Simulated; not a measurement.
Input file of a DFT run on AcP with the program:

```yaml
crystal:
  lattice:
    - [4.9770461102, -1.0e-10, 0.0]
    - [-2.4885230551, 4.3102483673, 0.0]
    - [0.0, 0.0, 6.9367838021]
  atoms:
    - { symbol: Ac, position: [0.3333333333, 0.6666666667, 0.25] }
    - { symbol: Ac, position: [0.6666666667, 0.3333333333, 0.75] }
    - { symbol: P, position: [0.0, 0.0, 0.0] }
    - { symbol: P, position: [0.0, 0.0, 0.5] }
basis:
  ecutwfc: 600
  ecutrho_ratio: 5
kpoints:
  mp_grid: { grid: [4, 4, 4] }
hamiltonian:
  xc: pbesol
scf:
  occupations: { method: gaussian, width: 0.05 }
output:
  forces: true
  stress: true
  eigenvalues: true
relax:
  f_tol: 0.04
  max_steps: 40
  cell: { stress_tol: 0.4, fix: [volume] }
```

Launched as:
```sh
dft run input.yaml --threads 4 --pin off --max-ram 8192MiB --backend cpu --events-out ev --progress --plain --runs-dir out
```

The cell came from substitution into a structure type; whether the compound takes it is for experiment to say.

Task: Predict the main results.

Result: Energy lowered by 158.8 meV/atom, pressure -10.0 GPa, gap on the mesh zero (metallic) (PBEsol, scalar-relativistic).

Task: About how long does the run take on 4 threads of Arm Neoverse V1, with other jobs on the host, and how much memory does it need?

Result: About 14 s, with a peak of 0.83 GiB.

What the program printed, in part:

```
Pseudopotentials: kind: paw
Pseudopotential: Ac, paw, valence charge 21, recommended cutoff 590 eV (normal), Ac.paw
Pseudopotential: P, paw, valence charge 5, recommended cutoff 420 eV (normal), P.paw
Crystal: 4 atoms, lattice volume = 148.810 Å³
Basis set: ecut = 600 eV, 4911 PW (Γ), exchange–correlation on 90×90×128 points (8 copies of the dense FFT grid, shifted against one another)
Bands: 32, of which v1, the nominal top of the filled ones, is band 26 counted from 1 (25 counted from 0)
Symmetry: 24 space group operations
Space group: P63/mmc (ITA 194), of the structure as read, at distance tolerance 5.3e-5 Å
k-points: 12 of 64
Initial density: superposition of atomic densities (chi_scale 0.1, normalization cell, long waves kept (reshape's long-wave potential 0.00 eV rms))
Initial wavefunctions: pseudopotential atomic-orbital guess
Functional: x = pbesol(κ = 0.804, μ = 0.12346), c = pbesol(β = 0.046)
```

```
SCF iter   1: F=—  HF=-33200.683408 eV  |F-HF|=—  |Δ(HF+E_count)|=         —  Δρ=1.72e-2  dr2=6.48e-1  ethr=3.10e-3  ⟨swp⟩=12.9  Hψ=2212  notcnv=0
SCF iter   2: F=—  HF=-33200.587613 eV  |F-HF|=—  |Δ(HF+E_count)|=   9.58e-2  Δρ=1.05e-2  dr2=2.16e-1  ethr=1.25e-3  ⟨swp⟩=1.9  Hψ=523  notcnv=0  defer=11
SCF iter   3: F=—  HF=-33200.553846 eV  |F-HF|=—  |Δ(HF+E_count)|=   3.38e-2  Δρ=1.35e-3  dr2=7.34e-3  ethr=4.16e-4  ⟨swp⟩=3.3  Hψ=534  notcnv=0  defer=17
SCF iter   4: F=—  HF=-33200.553442 eV  |F-HF|=—  |Δ(HF+E_count)|=   4.04e-4  Δρ=5.76e-4  dr2=4.98e-4  ethr=1.41e-5  ⟨swp⟩=2.8  Hψ=558  notcnv=0  defer=17
SCF iter   5: F=—  HF=-33200.553565 eV  |F-HF|=—  |Δ(HF+E_count)|=   1.23e-4  Δρ=1.38e-4  dr2=7.50e-5  ethr=9.58e-7  ⟨swp⟩=2.2  Hψ=477  notcnv=0  defer=17
SCF iter   6: F=—  HF=-33200.553600 eV  |F-HF|=—  |Δ(HF+E_count)|=   3.54e-5  Δρ=1.98e-5  dr2=6.76e-7  ethr=1.44e-7  ⟨swp⟩=2.1  Hψ=477  notcnv=0  defer=17
SCF iter   7: F=-33200.553601 eV  HF=-33200.553601 eV  |F-HF|=3.41e-9  |Δ(HF+E_count)|=   3.26e-7  Δρ=4.13e-6  dr2=2.69e-8  ethr=1.92e-10  ⟨swp⟩=16.2  Hψ=2371  notcnv=0
SCF 1 converged in 7 iterations: F = -33200.553601 eV  dr2 = 2.69e-8
relax step   1: F+E_penalty+E_count = -33200.55360055 eV  Δ(F+E_penalty+E_count) = +0.000e0 eV  max|allowed force component| = 3.007e-17 eV/Å  Δτ_max = 0.0000 Å  P = -10.447 GPa  Ω = 148.810 Å³  fix = [volume]  reactions: volume -10.447 GPa  (7 SCF iters, dr2 threshold 1.00e-7 eV, accepted)
SCF iter   1: F=—  HF=-33200.840918 eV  |F-HF|=—  |Δ(HF+E_count)|=         —  Δρ=4.26e-3  dr2=5.83e-2  ethr=1.12e-4  ⟨swp⟩=2.8  Hψ=3085  notcnv=0
...
SCF 2 converged in 6 iterations: F = -33200.833244 eV  dr2 = 3.42e-7
SCF 3 converged in 6 iterations: F = -33201.084127 eV  dr2 = 1.40e-7
SCF 4 converged in 6 iterations: F = -33201.188301 eV  dr2 = 3.38e-8
...
SCF iter   7: F=—  HF=-33201.188741 eV  |F-HF|=—  |Δ(HF+E_count)|=   8.88e-6  Δρ=3.07e-6  dr2=2.92e-8  ethr=1.07e-8  ⟨swp⟩=2.0  Hψ=461  notcnv=0
SCF iter   8: F=—  HF=-33201.188851 eV  |F-HF|=—  |Δ(HF+E_count)|=   1.10e-4  Δρ=1.09e-6  dr2=2.86e-9  ethr=5.62e-11  ⟨swp⟩=3.0  Hψ=609  notcnv=0
SCF iter   9: F=-33201.188851 eV  HF=-33201.188851 eV  |F-HF|=7.42e-10  |Δ(HF+E_count)|=   1.08e-9  Δρ=6.20e-7  dr2=1.62e-9  ethr=4.92e-12  ⟨swp⟩=8.3  Hψ=1772  notcnv=0
SCF 5 converged in 9 iterations: F = -33201.188851 eV  dr2 = 1.62e-9
```

```
SCF converged after 9 iterations
Free energy (F): -33201.188851 eV
E sigma→0 (E₀):  -33201.188246 eV
Entropy (-TS):   -0.001210 eV (-0.303 meV/atom)
Fermi energy:    8.575100 eV
--- Per-component energies (eV) ---
  E_band       = -1428.013248
  E_kinetic    = 918.473632
  E_local      = -7660.730339  (includes V_loc(G=0)·N_el)
  E_nonlocal   = 1333.283241
  E_hartree    = 2715.581893
  E_xc         = -1343.497878
  E_vxc        = -561.000914  (∫ρ·V_xc dr)
  E_paw        = -24065.632883  (= ΣΔE_a)
  E_vpaw       = -889.203900  (= ΣTr[D̂ρ^β])
  E_aug_tail   = 0.001305  (compensation charges beyond the density's cutoff)
  E_ewald      = -5099.234422
  E_core_change = 0.567810  (= ΣΔE_core)
  E_smearing   = -0.001210  (= −TS)
--- Forces (eV/Å), atoms counted from 1 ---
  atom   1  Ac     0.00000000     0.00000000     0.00000000
  atom   2  Ac     0.00000000     0.00000000     0.00000000
  atom   3  P      0.00000000     0.00000000     0.00000000
  atom   4  P      0.00000000     0.00000000     0.00000000
--- Stress (GPa, compression-positive) ---
       -9.909420       0.000000       0.000000
        0.000000      -9.909420       0.000000
        0.000000       0.000000     -10.052676
  P = ⅓ Tr σ = -9.9572 GPa (-99.572 kbar)
--- Band table (eV; the first three rows and the last of 12) ---
  k-point 0: bands = ["-66.2396", "-66.2396", "-66.2396", "-66.2396", "-66.2259", "-66.2259", "-66.2182", "-66.2182", "-66.2182", "-66.2182", "-26.9932", "-26.9861", "-6.7992", "-6.5089", "-6.5089", "-6.4861", "-6.4861", "-6.4584", "-0.6621", "0.4481", "5.1417", "7.3243", "7.3243", "7.7347", "7.7347", "8.7191", "9.2226", "9.6163", "10.1487", "10.1487", "10.6440", "10.6440"]
  k-point 1: bands = ["-66.2396", "-66.2396", "-66.2396", "-66.2396", "-66.2259", "-66.2259", "-66.2182", "-66.2182", "-66.2182", "-66.2182", "-26.9921", "-26.9872", "-6.7529", "-6.5124", "-6.5056", "-6.5056", "-6.4895", "-6.4895", "-0.5186", "0.2574", "5.4939", "7.3535", "7.3535", "7.6244", "7.6319", "7.6319", "9.6309", "10.4314", "10.4656", "10.4656", "10.7886", "10.8864"]
  k-point 2: bands = ["-66.2396", "-66.2396", "-66.2396", "-66.2396", "-66.2259", "-66.2259", "-66.2182", "-66.2182", "-66.2182", "-66.2182", "-26.9896", "-26.9896", "-6.6365", "-6.6365", "-6.4976", "-6.4976", "-6.4976", "-6.4976", "-0.1526", "-0.1526", "6.4016", "6.4016", "7.4591", "7.4591", "7.4591", "7.4591", "10.3569", "10.3569", "10.9815", "10.9815", "11.2282", "11.2282"]
  k-point 11: bands = ["-66.2396", "-66.2396", "-66.2396", "-66.2396", "-66.2259", "-66.2259", "-66.2182", "-66.2182", "-66.2182", "-66.2182", "-26.9818", "-26.9818", "-6.7659", "-6.7659", "-6.6345", "-6.6345", "-6.5171", "-6.5171", "0.0818", "0.0818", "6.1472", "6.1472", "7.0562", "7.0562", "7.4583", "7.4583", "9.7770", "9.7770", "11.5027", "11.5027", "12.0493", "12.0493"]
--- Relaxed structure (4 steps of the walk, 4 accepted, 1 SCFs on fresh bases) ---
  F+E_penalty+E_count = -33201.18885095 eV   max|allowed force component| = 4.626e-18 eV/Å   (the final SCF, on the basis selected at the relaxed cell)
  cell:  # Å, volume = 148.8100 Å³
    - [4.63842, 0.00000, 0.0]
    - [-2.31921, 4.01699, 0.0]
    - [0.0, 0.0, 7.98658]
  atoms:
    - { symbol: Ac, position: [0.33333, 0.66667, 0.25000] }
    - { symbol: Ac, position: [0.66667, 0.33333, 0.75000] }
    - { symbol: P, position: [0.00000, 0.00000, 0.00000] }
    - { symbol: P, position: [0.00000, 0.00000, 0.50000] }
```

No spin–orbit coupling, a notable omission for heavy elements. The k-mesh is coarse, so small energy differences aren't converged.
